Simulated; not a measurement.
Tunnel barriers from complex bands

For a tunnel junction or a leaky gate film, the slowest evanescent state at the electrodes' Fermi level sets the resistance.

The yardstick is α-quartz SiO2. The Fermi level is put at mid-gap. Of the planes computed for each crystal, the one with the slowest decay is listed. Wanted: the thickness for 6 decades of attenuation, and how many decades a 2.0 nm film gains over the reference.

**Data**

Computed with a plane-wave PAW program. plane, in the cell as filed, gap, decay constant k, slowest state: r²SCAN, complex band structure, on cells taken as filed or relaxed beforehand.

The figures follow from the printed values by these rules: decades per nm = 2k × 10 Å/ln 10 = 8.686 k; thickness = 6/(decades per nm); extra decades of a 2.0 nm film = 2.0 × (row − reference).

| crystal | plane, in the cell as filed | gap on the mesh (eV) | k at mid-gap (1/Å) | planes computed | slowest state | decades per nm | thickness (nm) | decades beyond the reference |
|---|---|---|---|---|---|---|---|---|
| CdIn2O4 (spinel) | (111) | 1.54 | 0.156 | 2 | at Γ | 1.355 | 4.43 | −6.0 |
| Na2WO4 (spinel) | (111) | 5.60 | 0.501 | 1 | at Γ | 4.352 | 1.38 | 0.0 |
| α-quartz SiO2, reference | (110) | 6.60 | 0.503 | 3 | at Γ | 4.369 | 1.37 | 0.0 |
| Na2MoO4 (spinel) | (111) | 4.87 | 0.528 | 1 | at Γ | 4.586 | 1.31 | 0.4 |

Whether these are the forms stable at ambient conditions was not checked: Na2WO4 (spinel); Na2MoO4 (spinel). Spin–orbit coupling is left out unless named; it moves the gap of CdIn2O4 by under 0.05 eV; no shift is given for Na2WO4 (spinel), Na2MoO4 (spinel).

**Worked example**

The steps for Na2WO4 (spinel):

decades per nm: 8.686 × 0.501 = 4.352; thickness: 6/4.352 = 1.38 nm; decades beyond the reference: 2.0 × (4.352 − 4.369) = 0.0.

**Result**

Ranking by decades per nm, highest first: Na2MoO4 (spinel) (4.586 ± 0.28) ≈ α-quartz SiO2 (4.369 ± 0.26) ≈ Na2WO4 (spinel) (4.352 ± 0.26), CdIn2O4 (1.355 ± 0.081). The ± follows from allowances picked for this note (decay constant k 6 %), carried to first order and added in quadrature; ≈ joins neighbours closer than their two ± added in quadrature. 0 of the 3 others clearly beat the reference on this figure.

**Caveats**

The gaps are the functional's own, as a rule smaller than measured ones, and k shrinks with them; planes not computed could decay more slowly; interface matching and symmetry filtering by the electrodes are not included. Where several phases of a formula are at hand, those over 0.1 eV/atom above the lowest were not drawn (by r²SCAN where it compared them, else by the largest value; a layered or molecular lowest phase counts only with a dispersion term); other phases could lie lower still. Crystals of Pb, Bi, Tl or Hg, those whose gap spin–orbit coupling moves by over 0.3 eV, and those of Te, I or Sb with no such test at hand were not drawn. Rows were sampled with a lean to familiar crystals, related or not, whatever their agreement with measurement; tables with many equal figures were not kept. Limits of the draw: gap over 1 eV, no layered crystals, primitive or conventional cells alone; no unfamiliar magnets, and cubic perovskites only if shown or known to be stable. As a rule kept out of such tables: 4f compounds, open-shell compounds run without a Hubbard term, cells found unstable in the tests at hand, cells close to a higher symmetry, and runs set to a pressure or over 12 % in volume from the crystal's fullest run.
